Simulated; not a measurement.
A run. Input:

Input:
```yaml
crystal:
  lattice:
    - [-1.7523564545, 1.7523564545, 1.7523564545]
    - [1.7523564545, -1.7523564545, 1.7523564545]
    - [1.7523564545, 1.7523564545, -1.7523564545]
  atoms:
    - { symbol: Hf, position: [0.0, 0.0, 0.0] }
kpoints:
  mp_grid: { grid: [34, 34, 34] }
hamiltonian:
  xc: pbe
  dispersion: d3bj
  pseudopotentials: { kind: paw }
scf:
  occupations: { method: fermi_dirac, width: 0.1 }
elastic: { mode: relaxed_ion, stencil: two_point, amplitude: 0.005, f_tol: 0.0005 }
```

Output (shortened):

```
Pseudopotential: Hf, paw, valence charge 26
Functional definition: PBE
Crystal: 1 atoms, lattice volume = 21.524 Å³
Basis set: ecut = 420 eV, 429 PW (Γ), exchange–correlation on 48×48×48 points (8 copies of the dense FFT grid, shifted against one another)
Bands: 17, of which v1, the nominal top of the filled ones, is band 13 counted from 1 (12 counted from 0)
Symmetry: 48 space group operations
Space group: Im-3m (ITA 229), of the structure as read, at distance tolerance 2.8e-5 Å
k-points: 1059 of 39304
SCF iter   1: F=—  HF=-15721.673225 eV  |F-HF|=—  |Δ(HF+E_count)|=         —  Δρ=2.70e-3  dr2=6.84e-4  ethr=1.77e-3  ⟨swp⟩=5.1  Hψ=76759  notcnv=0
preconditioner: auto → Kerker (q_TF=auto, 2.816 Å⁻¹)
SCF iter   2: F=—  HF=-15721.672901 eV  |F-HF|=—  |Δ(HF+E_count)|=   3.24e-4  Δρ=1.59e-3  dr2=2.59e-4  ethr=2.63e-6  ⟨swp⟩=2.3  Hψ=36066  notcnv=0
SCF iter   3: F=—  HF=-15721.672849 eV  |F-HF|=—  |Δ(HF+E_count)|=   5.26e-5  Δρ=2.18e-4  dr2=7.21e-6  ethr=9.97e-7  ⟨swp⟩=2.1  Hψ=24261  notcnv=0
SCF iter   4: F=—  HF=-15721.672851 eV  |F-HF|=—  |Δ(HF+E_count)|=   2.66e-6  Δρ=1.22e-4  dr2=2.24e-6  ethr=2.77e-8  ⟨swp⟩=2.0  Hψ=29770  notcnv=0
SCF iter   5: F=—  HF=-15721.672849 eV  |F-HF|=—  |Δ(HF+E_count)|=   1.81e-6  Δρ=2.42e-5  dr2=9.12e-8  ethr=8.61e-9  ⟨swp⟩=2.0  Hψ=30667  notcnv=0
SCF iter   6: F=—  HF=-15721.672849 eV  |F-HF|=—  |Δ(HF+E_count)|=   2.53e-7  Δρ=7.12e-6  dr2=1.05e-8  ethr=3.51e-10  ⟨swp⟩=2.7  Hψ=34050  notcnv=0
SCF iter   7: F=—  HF=-15721.672849 eV  |F-HF|=—  |Δ(HF+E_count)|=   1.62e-8  Δρ=2.43e-6  dr2=8.15e-10  ethr=4.05e-11  ⟨swp⟩=2.0  Hψ=31945  notcnv=0
SCF iter   8: F=—  HF=-15721.672849 eV  |F-HF|=—  |Δ(HF+E_count)|=   1.77e-9  Δρ=7.07e-7  dr2=2.90e-11  ethr=3.13e-12  ⟨swp⟩=2.2  Hψ=32887  notcnv=0
SCF iter  10: F=-15721.672849 eV  HF=-15721.672849 eV  |F-HF|=1.09e-11  |Δ(HF+E_count)|=    0.00e0  Δρ=8.93e-9  dr2=1.26e-14  ethr=1.00e-12  ⟨swp⟩=5.4  Hψ=77730  notcnv=0
SCF 1 converged in 10 iterations: F = -15721.672849 eV  dr2 = 1.26e-14
Crystal: 1 atoms, lattice volume = 21.417 Å³
Symmetry: 16 space group operations
k-points: 2844 of 39304
iter 1 solved again at ethr=3.71e-8 eV; its pass at ethr=3.10e-3 eV (dr2=9.64e-6 eV) is discarded
SCF iter   1: F=—  HF=-15721.672502 eV  |F-HF|=—  |Δ(HF+E_count)|=         —  Δρ=3.04e-4  dr2=8.74e-6  ethr=3.71e-8  ⟨swp⟩=3.3  Hψ=287470  notcnv=0
preconditioner: auto → Kerker (q_TF=auto, 2.818 Å⁻¹)
SCF iter   2: F=—  HF=-15721.672503 eV  |F-HF|=—  |Δ(HF+E_count)|=   1.03e-6  Δρ=1.79e-4  dr2=3.47e-6  ethr=3.36e-8  ⟨swp⟩=2.6  Hψ=83705  notcnv=0
SCF iter   3: F=—  HF=-15721.672502 eV  |F-HF|=—  |Δ(HF+E_count)|=   3.12e-7  Δρ=6.40e-5  dr2=5.02e-7  ethr=1.34e-8  ⟨swp⟩=2.0  Hψ=68257  notcnv=0
SCF iter   4: F=—  HF=-15721.672503 eV  |F-HF|=—  |Δ(HF+E_count)|=   6.30e-8  Δρ=2.42e-5  dr2=8.14e-8  ethr=1.93e-9  ⟨swp⟩=2.0  Hψ=85145  notcnv=0
SCF iter   5: F=—  HF=-15721.672503 eV  |F-HF|=—  |Δ(HF+E_count)|=   2.56e-8  Δρ=3.32e-6  dr2=1.52e-9  ethr=3.13e-10  ⟨swp⟩=2.0  Hψ=85460  notcnv=0
SCF iter   6: F=—  HF=-15721.672503 eV  |F-HF|=—  |Δ(HF+E_count)|=  7.48e-10  Δρ=9.72e-7  dr2=1.55e-10  ethr=5.84e-12  ⟨swp⟩=2.0  Hψ=85829  notcnv=0
SCF iter   7: F=—  HF=-15721.672503 eV  |F-HF|=—  |Δ(HF+E_count)|=  5.46e-11  Δρ=2.59e-7  dr2=1.21e-11  ethr=5.97e-13 (applied; sched 1.00e-12)  ⟨swp⟩=2.0  Hψ=69420  notcnv=0
SCF iter   8: F=—  HF=-15721.672503 eV  |F-HF|=—  |Δ(HF+E_count)|=  3.64e-12  Δρ=6.50e-8  dr2=9.49e-13  ethr=4.65e-14 (applied; sched 1.00e-12)  ⟨swp⟩=2.0  Hψ=84737  notcnv=0
SCF iter   9: F=-15721.672503 eV  HF=-15721.672503 eV  |F-HF|=0.00e0  |Δ(HF+E_count)|=  3.64e-12  Δρ=9.23e-9  dr2=1.94e-14  ethr=1.00e-12  ⟨swp⟩=4.9  Hψ=194365  notcnv=0
SCF 2 converged in 9 iterations: F = -15721.672503 eV  dr2 = 1.94e-14
Crystal: 1 atoms, lattice volume = 21.632 Å³
iter 1 solved again at ethr=2.28e-11 eV; its pass at ethr=3.10e-3 eV (dr2=5.93e-9 eV) is discarded
SCF iter   1: F=—  HF=-15721.672936 eV  |F-HF|=—  |Δ(HF+E_count)|=         —  Δρ=7.04e-6  dr2=6.08e-9  ethr=2.28e-11  ⟨swp⟩=3.2  Hψ=292752  notcnv=0
preconditioner: auto → Kerker (q_TF=auto, 2.813 Å⁻¹)
SCF iter   2: F=—  HF=-15721.672937 eV  |F-HF|=—  |Δ(HF+E_count)|=   3.19e-7  Δρ=4.16e-6  dr2=2.06e-9  ethr=2.28e-11  ⟨swp⟩=2.6  Hψ=86027  notcnv=0
SCF iter   3: F=—  HF=-15721.672937 eV  |F-HF|=—  |Δ(HF+E_count)|=  8.37e-11  Δρ=1.31e-6  dr2=3.62e-10  ethr=7.92e-12  ⟨swp⟩=2.0  Hψ=72903  notcnv=0
SCF iter   4: F=—  HF=-15721.672937 eV  |F-HF|=—  |Δ(HF+E_count)|=  2.26e-10  Δρ=4.55e-7  dr2=2.93e-11  ethr=1.39e-12  ⟨swp⟩=2.0  Hψ=85828  notcnv=0
SCF iter   5: F=—  HF=-15721.672937 eV  |F-HF|=—  |Δ(HF+E_count)|=  5.46e-12  Δρ=6.28e-8  dr2=6.44e-13  ethr=1.13e-13 (applied; sched 1.00e-12)  ⟨swp⟩=2.0  Hψ=80619  notcnv=0
SCF iter   6: F=—  HF=-15721.672937 eV  |F-HF|=—  |Δ(HF+E_count)|=    0.00e0  Δρ=2.60e-8  dr2=1.36e-13  ethr=1.00e-12  ⟨swp⟩=5.0  Hψ=194997  notcnv=0
SCF iter   7: F=-15721.672937 eV  HF=-15721.672937 eV  |F-HF|=1.82e-12  |Δ(HF+E_count)|=  3.64e-12  Δρ=5.02e-9  dr2=5.36e-15  ethr=1.00e-12  ⟨swp⟩=4.7  Hψ=182881  notcnv=0
SCF 3 converged in 7 iterations: F = -15721.672937 eV  dr2 = 5.36e-15
Crystal: 1 atoms, lattice volume = 21.524 Å³
Symmetry: 8 space group operations
k-points: 5373 of 39304
iter 1 solved again at ethr=1.82e-8 eV; its pass at ethr=3.10e-3 eV (dr2=4.73e-6 eV) is discarded
SCF iter   1: F=—  HF=-15721.672758 eV  |F-HF|=—  |Δ(HF+E_count)|=         —  Δρ=2.53e-4  dr2=9.87e-6  ethr=1.82e-8  ⟨swp⟩=3.1  Hψ=521974  notcnv=0
preconditioner: auto → Kerker (q_TF=auto, 2.816 Å⁻¹)
SCF iter   2: F=—  HF=-15721.672756 eV  |F-HF|=—  |Δ(HF+E_count)|=   1.62e-6  Δρ=1.49e-4  dr2=3.69e-6  ethr=1.82e-8  ⟨swp⟩=1.1  Hψ=91747  notcnv=0
SCF iter   3: F=—  HF=-15721.672755 eV  |F-HF|=—  |Δ(HF+E_count)|=   1.11e-6  Δρ=1.17e-5  dr2=2.22e-8  ethr=1.42e-8  ⟨swp⟩=2.0  Hψ=101830  notcnv=0
SCF iter   4: F=—  HF=-15721.672756 eV  |F-HF|=—  |Δ(HF+E_count)|=   4.57e-7  Δρ=3.34e-6  dr2=1.25e-9  ethr=8.55e-11  ⟨swp⟩=2.0  Hψ=157070  notcnv=0
SCF iter   5: F=—  HF=-15721.672756 eV  |F-HF|=—  |Δ(HF+E_count)|=  8.99e-10  Δρ=1.90e-6  dr2=3.83e-10  ethr=4.81e-12  ⟨swp⟩=2.4  Hψ=168169  notcnv=0
SCF iter   6: F=—  HF=-15721.672756 eV  |F-HF|=—  |Δ(HF+E_count)|=  1.86e-10  Δρ=8.88e-7  dr2=8.05e-11  ethr=1.47e-12  ⟨swp⟩=2.5  Hψ=169928  notcnv=0
SCF iter   7: F=—  HF=-15721.672756 eV  |F-HF|=—  |Δ(HF+E_count)|=  2.18e-11  Δρ=1.97e-7  dr2=3.84e-12  ethr=3.09e-13 (applied; sched 1.00e-12)  ⟨swp⟩=2.1  Hψ=157682  notcnv=0
SCF iter   8: F=-15721.672756 eV  HF=-15721.672756 eV  |F-HF|=0.00e0  |Δ(HF+E_count)|=  3.64e-12  Δρ=2.27e-8  dr2=5.64e-14  ethr=1.00e-12  ⟨swp⟩=4.0  Hψ=451471  notcnv=0
SCF 4 converged in 8 iterations: F = -15721.672756 eV  dr2 = 5.64e-14
Crystal: 1 atoms, lattice volume = 21.524 Å³
iter 1 solved again at ethr=2.06e-11 eV; its pass at ethr=3.10e-3 eV (dr2=5.35e-9 eV) is discarded
SCF iter   1: F=—  HF=-15721.672755 eV  |F-HF|=—  |Δ(HF+E_count)|=         —  Δρ=5.57e-6  dr2=5.08e-9  ethr=2.06e-11  ⟨swp⟩=3.1  Hψ=550933  notcnv=0
preconditioner: auto → Kerker (q_TF=auto, 2.816 Å⁻¹)
SCF iter   2: F=—  HF=-15721.672756 eV  |F-HF|=—  |Δ(HF+E_count)|=   3.33e-7  Δρ=3.72e-6  dr2=2.48e-9  ethr=1.95e-11  ⟨swp⟩=1.0  Hψ=91350  notcnv=0
SCF iter   3: F=—  HF=-15721.672756 eV  |F-HF|=—  |Δ(HF+E_count)|=  1.82e-10  Δρ=1.07e-6  dr2=1.90e-10  ethr=9.53e-12  ⟨swp⟩=2.0  Hψ=138912  notcnv=0
SCF iter   4: F=—  HF=-15721.672756 eV  |F-HF|=—  |Δ(HF+E_count)|=  3.29e-10  Δρ=3.54e-7  dr2=1.45e-11  ethr=7.30e-13 (applied; sched 1.00e-12)  ⟨swp⟩=2.1  Hψ=161776  notcnv=0
SCF iter   5: F=—  HF=-15721.672756 eV  |F-HF|=—  |Δ(HF+E_count)|=  5.46e-12  Δρ=6.88e-8  dr2=4.84e-13  ethr=5.59e-14 (applied; sched 1.00e-12)  ⟨swp⟩=2.0  Hψ=161675  notcnv=0
SCF iter   6: F=-15721.672756 eV  HF=-15721.672756 eV  |F-HF|=3.64e-12  |Δ(HF+E_count)|=    0.00e0  Δρ=2.26e-8  dr2=7.71e-14  ethr=1.00e-12  ⟨swp⟩=5.2  Hψ=382321  notcnv=0
SCF 5 converged in 6 iterations: F = -15721.672756 eV  dr2 = 7.71e-14
SCF converged after 10 iterations
Free energy (F): -15721.672849 eV
Harris-Foulkes:  -15721.672849 eV  (|F-HF|=1.09e-11)
Internal energy: -15721.612276 eV  (E = F + TS)
E sigma→0 (E₀):  -15721.642563 eV
Entropy (-TS):   -0.060573 eV (-60.573 meV/atom)
Fermi energy:    20.403947 eV
--- Per-component energies (eV) ---
  E_band       = 61.242803
  E_kinetic    = 426.203429
  E_local      = -4965.820106  (includes V_loc(G=0)·N_el)
  E_nonlocal   = -1244.277134
  E_hartree    = 2345.359112
  E_xc         = -300.659683
  E_vxc        = -266.956311  (∫ρ·V_xc dr)
  E_paw        = -6928.057058  (= ΣΔE_a)
  E_vpaw       = 1421.374693  (= ΣTr[D̂ρ^β])
  E_aug_tail   = -0.000001  (compensation charges beyond the density's cutoff)
  E_ewald      = -5053.892122
  E_disp       = -0.468714  (pairwise vdW)
  E_smearing   = -0.060573  (= −TS)
  E_closure    = 0.000000  (closes the sum)
  Σ components = -15721.672849   (vs F -15721.672849, Δ=0.00e0)
  [band-id]    e_kinetic+e_local+e_nonlocal+2·e_hartree+e_vxc+e_vpaw+e_augmentation_tail = 61.242794   (vs E_band 61.242803, Δ=-9.04e-6)
--- Forces (eV/Å), atoms counted from 1 ---
  atom   1  Hf     0.00000000     0.00000000     0.00000000
  max |Σ_I F_I| component: 0.0 eV/Å
--- Stress (GPa, compression-positive) ---
        0.320868       0.000000       0.000000
        0.000000       0.320868       0.000000
        0.000000       0.000000       0.320868
  P = ⅓ Tr σ = 0.3209 GPa (3.209 kbar)
--- Band table (eV; the first three rows and the last of 1059) ---
  k-point 0: bands = ["-41.0281", "-9.2629", "-9.2629", "-9.2629", "9.0140", "9.0140", "9.0140", "9.0962", "9.0962", "9.0962", "9.1299", "13.2612", "21.9607", "21.9607", "21.9607", "24.8546", "24.8546"]
  k-point 1: bands = ["-41.0274", "-9.2715", "-9.2655", "-9.2629", "9.0142", "9.0145", "9.0145", "9.0957", "9.0960", "9.0961", "9.1293", "13.2950", "21.9364", "21.9529", "21.9943", "24.8115", "24.8541"]
  k-point 2: bands = ["-41.0254", "-9.2968", "-9.2733", "-9.2630", "9.0149", "9.0160", "9.0160", "9.0943", "9.0955", "9.0956", "9.1273", "13.3955", "21.8653", "21.9264", "22.0946", "24.6954", "24.8532"]
  k-point 1058: bands = ["-40.8865", "-9.9125", "-9.9125", "-9.9125", "8.9962", "9.0504", "9.0504", "9.0504", "9.1058", "9.1058", "9.1058", "17.6655", "17.6655", "27.4768", "27.4768", "27.4768", "27.9472"]
--- Elastic constants: 2 strain directions × 2 members + reference (group order 48) ---
  dense FFT box of the reference and of every strained cell: 24×24×24
  strains applied: 11, 23; error gains: componentwise 1.00 (the most a stress slope's error grows in a printed constant), spectral 1.73 (1 for all six strains …
  pairwise dispersion correction: d3bj (s6 = 1.0, s8 = 0.7875, a1 = 0.4289, a2_bohr = 4.4407), with the weights of each atom's references fixed at the …
  C = ∂σ_k/∂η_j (tension-positive GPa; Voigt order 11 22 33 23 13 12):
        77.333    118.035    118.035      0.000      0.000      0.000
       118.035     77.333    118.035      0.000      0.000      0.000
       118.035    118.035     77.333      0.000      0.000      0.000
         0.000      0.000      0.000     55.672      0.000      0.000
         0.000      0.000      0.000      0.000     55.672      0.000
         0.000      0.000      0.000      0.000      0.000     55.672
  reference stress σ⁰ (GPa):     -0.321     -0.321     -0.321      0.000      0.000      0.000
  C* (energy form; C + prestress term) asymmetry max|C*_kj − C*_jk| = 2.842e-14 GPa — a small one proves nothing (zero by symmetry where the batch's group is …
  moduli (Voigt/Reuss/Hill, GPa): K = 104.47/104.47/104.47   G = 25.26/-112.64/-43.69   E = -152.30   ν = 0.743
  mechanically stable: NO (min eigenvalue of sym C = -40.70 GPa)
  where every solve meets its electron count the energy-path curvature estimates C_jj along a normal strain and C_jj − ¼(σ⁰_aa + σ⁰_bb) along a shear (ab), of …
  strain η (Voigt 11):  stress-route row diagonal C_11 = 77.33 GPa, energy-path curvature d²(F+E_count+ΔE)/dδ²/Ω₀ = 77.33 GPa
         δ    σ_11 (GPa)             F (eV)   n_scf  n_hpsi   n_pw
    -5.000e-3      -0.7134      -15721.6725025       9  1099292    432   relax 0 steps, max|allowed force component| 0.00e0 eV/Å
     5.000e-3       0.0599      -15721.6729366       7  1051017    436   relax 0 steps, max|allowed force component| 0.00e0 eV/Å
  strain η (Voigt 23):  stress-route row diagonal C_44 = 55.67 GPa, energy-path curvature d²(F+E_count+ΔE)/dδ²/Ω₀ = 55.84 GPa
         δ    σ_23 (GPa)             F (eV)   n_scf  n_hpsi   n_pw
    -5.000e-3      -0.2784      -15721.6727558       8  1923743    435   relax 0 steps, max|allowed force component| 0.00e0 eV/Å
     5.000e-3       0.2784      -15721.6727558       6  1590965    435   relax 0 steps, max|allowed force component| 0.00e0 eV/Å
```

Cost: about 8 core-minutes (a rough figure) on shared cores.

This is a known high-temperature phase of the composition, computed here at zero pressure and temperature. Symmetry was held in the PBE+D3(BJ) relaxation. At this level the phase is mechanically unstable. The run is not spin-polarised. The pairwise dispersion correction was not fitted to metals. As this level gives no gap, shear constants depend on the k-mesh and smearing (Fermi–Dirac, 0.1 eV here). On the denser mesh and wider smearing of the elastic run this cell carries a stress of 0.3 GPa. Scalar-relativistic: spin–orbit coupling is off unless named, which matters more the heavier the elements.

Potentials: the later of the program's two PAW sets.

The program is a plane-wave DFT code.
